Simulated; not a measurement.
GaAgSe2:
```xyz
8
Lattice="-3.0144 3.0144 5.5317 3.0144 -3.0144 5.5317 3.0144 3.0144 -5.5317" Properties=species:S:1:pos:R:3 pbc="T T T"
Ag     0.0000     3.0144     2.7658
Ag     0.0000     0.0000     0.0000
Ga     3.0144     0.0000     2.7658
Ga     0.0000     0.0000     5.5317
Se     1.5072     1.7097    -1.3829
Se     1.5072     1.3048     4.1488
Se     4.3192     1.5072     1.3829
Se    -1.3048     1.5072     6.9146
```

Relaxed with HSE06.

Give the Bader charges and basin volumes of the independent atoms, HSE06 in a plane-wave PAW code.



| atom | Bader charge (e) | Bader volume (Å³) |
|---|---|---|
| Ag1 | +0.33 | 23.7 |
| Ga3 | +1.14 | 14.6 |
| Se5 | -0.74 | 31.1 |

Space group I-42d (chalcopyrite). The cell was relaxed with HSE06 under the symmetry of its start. No spin polarisation was allowed.

Potentials: the later of the program's two PAW sets.
